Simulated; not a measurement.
Fe₃GeTe₂:
```
CELL_PARAMETERS angstrom
      4.05309     0.00000     0.00000
     -2.02655     3.51008     0.00000
      0.00000     0.00000    37.00000
ATOMIC_POSITIONS crystal
  Fe 0.00000 0.00000 0.53334
  Fe 0.00000 0.00000 0.46666
  Fe 0.33333 0.66667 0.50000
  Ge 0.66667 0.33333 0.50000
  Te 0.33333 0.66667 0.56964
  Te 0.33333 0.66667 0.43036
```
The run is spin-polarised.
The layer is periodic in x and y and isolated along z.

Relaxed with PBE.

Problem. All from the unnamed program at the PBE level (PAW), unless another level is named. Give the net moment.

Solution. 1.06 μB per atom.

Problem. Give the magnetic order.

Solution. ferromagnetic.

Space group P-6m2 (Fe3GeTe2-type). The layer was typed in or built on a layer type; whether it exists free-standing was not checked. The cell was relaxed with PBE under the symmetry of its start; its stability against distortions is not shown here. Spin order of the final state: ferromagnetic, chosen from 2 collinear starts compared on coarse meshes (ties went to the first, and starts can fall back to one state), not a proven ground state. No Hubbard U is applied. Scalar-relativistic: spin–orbit coupling is off unless named, which matters more the heavier the elements.

Potentials: the later of the program's two PAW sets.
